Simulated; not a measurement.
## Data sheet: Ti$_{3}$AlC$_{2}$ (DFT)

Ti3AlC2:
```
Ti3AlC2
1.0
    3.05064     0.00000     0.00000
   -1.52532     2.64193     0.00000
    0.00000     0.00000    18.49587
Ti Al C
6 2 4
Direct
  0.66667   0.33333   0.37311
  0.33333   0.66667   0.62689
  0.33333   0.66667   0.87311
  0.66667   0.33333   0.12689
  0.00000   0.00000   0.50000
  0.00000   0.00000   0.00000
  0.00000   0.00000   0.75000
  0.00000   0.00000   0.25000
  0.33333   0.66667   0.43081
  0.66667   0.33333   0.56919
  0.66667   0.33333   0.93081
  0.33333   0.66667   0.06919
```

Space group P6_3/mmc (No. 194); conventional cell a = b = 3.051 Å, c = 18.496 Å, α = β = 90.00°, γ = 120.00°.

Method: PBEsol (plane waves, PAW). The cell and atoms are relaxed at this level. Other levels are named where they apply.

### Cell and energy

* **Volume per atom**: 12.42 Å³
* **Density**: 4.34 g/cm³
* **Formation energy from the elements (no fitted shifts)**: -0.83 eV/atom

### Electronic structure

* **Electronic character**: metallic (no gap)
* **Density of states at the Fermi level**: 0.30 states/eV per atom (mean over ±0.08 eV)

### Mechanics

Bulk modulus (Birch–Murnaghan fit): 166 GPa
Pressure derivative B′: 4.4
Elastic constants (relaxed ions, GPa): C11 = 372, C12 = 81.4, C13 = 74.8, C33 = 310, C44 = 129
Mechanical stability: stable (all eigenvalues of C positive)
Hill bulk and shear moduli: 168 and 135 GPa
Young's modulus: 320 GPa
Poisson's ratio: 0.18
Debye temperature from the elastic constants: 791 K

### Phonons

Highest zone-centre frequency: 672 cm⁻¹
Zone-centre stability: no imaginary mode at Γ

The first step of the workflow began from a Materials Project structure, measured or hypothetical; the Crystallography Open Database files this formula in space group No. 194, but the cells were not matched. Whether it is the stable phase at ambient conditions was not checked. The cell was relaxed with PBEsol under the symmetry of its start. No spin polarisation was allowed. As this level gives no gap, shear constants depend on the k-mesh and smearing (Fermi–Dirac, 0.1 eV here). As this level gives no gap, phonon frequencies hold no LO–TO term and depend on the k-mesh and smearing (Fermi–Dirac, 0.1 eV here). The references are the lowest solids computed at this level, not always the standard phases.

Potentials: the earlier of the program's two PAW sets. The files were generated under PBE; for other functionals the program regenerates the frozen cores, and for LDA and PBEsol the local potential too.
